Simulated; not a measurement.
Starting cell, CrCuO2 (delafossite type, space group R-3m):

```xyz
4
Lattice="1.4819 0.8556 5.6401 -1.4819 0.8556 5.6401 0.0000 -1.7111 5.6401" Properties=species:S:1:pos:R:3 pbc="T T T"
Cu     0.0000     0.0000     0.0000
Cr     0.0000     0.0000     8.4602
O      0.0000     0.0000     1.8295
O      0.0000     0.0000    15.0910
```

In this cell atom 1 (Cu, nearest neighbour O at 1.829 Å; its periodic images, 2.96 Å or more away, move with it) is moved by s towards the nearest neighbour, unit vector (0.000, 0.000, -1.000); all other atoms and the cell stay fixed.

Calculation: PBEsol (plane waves to 420 eV, PAW, scalar-relativistic). k mesh 10×10×10 (Γ-centred), Fermi-Dirac smearing 0.05 eV. Energies are smeared free energies. Left out: 2 of 11 points, with atoms too close for the PAW data. CrCuO2 is run spin-polarised and with no Hubbard U. CrCuO2 was relaxed with its symmetry unable to fall. Relaxed CrCuO2 ends ferromagnetic. Other magnetic orders were not checked, so this need not be the ground state. The zero of ΔE is the undisplaced structure.

```tsv
s (Å)	ΔE (meV/cell)
-0.296	1427
-0.222	735
-0.148	306
-0.074	73
0.000	0
0.074	73
0.148	306
0.222	735
0.296	1427
```

Problem. What force constant k = d²E/ds² at s = 0 does the table give?

Solution. 26 eV/Å². It is the second difference of the nearest points, corrected with the next pair.

Problem. With k = 26.42 eV/Å² from the forces, is the well harmonic out to s = 0.296 Å?

Solution. ½ks² = 1157 meV/cell against the computed 1427 meV/cell, so the well is stiffer than harmonic there.

(A displaced cell: forces are minus the slopes of the energy, force constants its curvatures, and phonons follow from these.)
